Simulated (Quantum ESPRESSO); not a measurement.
Field gradients of Cs2LiYCl6 from the PAW reconstruction of the field gradient on a scalar-relativistic PBE ground state (a modified build of Quantum ESPRESSO, JTH datasets), 25 Ha, k-mesh 4×4×4 through Γ:

```
Cs2LiYCl6
1.0
    0.00000     5.31383     5.31383
    5.31383     0.00000     5.31383
    5.31383     5.31383     0.00000
Cs Li Y Cl
2 1 1 6
Direct
  0.75000   0.75000   0.75000
  0.25000   0.25000   0.25000
  0.50000   0.50000   0.50000
  0.00000   0.00000   0.00000
  0.75032   0.24968   0.24968
  0.24968   0.75032   0.75032
  0.24968   0.75032   0.24968
  0.75032   0.24968   0.75032
  0.24968   0.24968   0.75032
  0.75032   0.75032   0.24968
```
Geometry: a computed entry of the Materials Project; it was not checked against measured cells. It is Cs2LiYCl6 in Fm-3m; whether this form has been observed was not checked. Stability against distortions was not tested. The run has no spin polarisation.

Vzz is the sum of three terms, each taken along its main axis: the smooth valence density, the ions (nucleus and frozen core) with the augmentation charges of all other spheres, and the all-electron minus smooth density in the atom's own sphere. The split hangs on the datasets.  Cores are frozen. Against all-electron runs on small test molecules, this scheme's |Vzz| missed by −3 to −9 % on Cl.

```csv
site,smooth valence density,ions and other spheres,own sphere,Vzz (a.u.)
"Cl (atoms 5, 6, 7, 8, 9, 10)",-0.156,0.186,(withheld),(withheld)
```

### Question
Fill in the missing entries.

### Answer

- Cl (atoms 5, 6, 7, 8, 9, 10), own sphere: 0.488
- Cl (atoms 5, 6, 7, 8, 9, 10), Vzz (a.u.): 0.519
